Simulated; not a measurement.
GaNi3N:
```
GaNi3N
1.0
    3.73031     0.00000     0.00000
    0.00000     3.73031     0.00000
    0.00000     0.00000     3.73031
Ga N Ni
1 1 3
Cartesian
  0.00000   0.00000   0.00000
  1.86516   1.86516   1.86516
  0.00000   1.86516   1.86516
  1.86516   1.86516   0.00000
  1.86516   0.00000   1.86516
```

Relaxed with PBEsol. Special points in fractions of this cell's reciprocal vectors: Γ (0.000, 0.000, 0.000); X (0.000, 0.500, 0.000); M (0.500, 0.500, 0.000); R (0.500, 0.500, 0.500).

### Question
List the band energies nearest the Fermi level at these points for DFT-PBEsol with spin–orbit coupling with PAW potentials.

### Answer
In eV from the Fermi level; about four levels below and three above (degenerate sets whole), none deeper than 8.9 eV; points with the same levels are listed once.

```tsv
k	below	above
Γ	-0.89 -0.89 -0.89 -0.89 -0.72 -0.72	0.88 0.88 1.80 1.80
X	-0.84 -0.84 -0.75 -0.75	1.14 1.14 1.30 1.30
M	-0.44 -0.44 -0.06 -0.06	3.26 3.26 3.36 3.36
R	-0.89 -0.89 -0.89 -0.89	0.74 0.74 0.74 0.74
```

Space group Pm-3m (anti-perovskite). The cell is a constructed one: a structure type filled with these elements; neither database checked (COD, Materials Project) lists it. Whether it is the stable phase at ambient conditions was not checked. The cell was relaxed with PBEsol under the symmetry of its start; phonons show weakly imaginary modes. The workflow began spin-polarised and lost its moments.

Potentials: the earlier of the program's two PAW sets. The files were generated under PBE; for other functionals the program regenerates the frozen cores, and for LDA and PBEsol the local potential too.
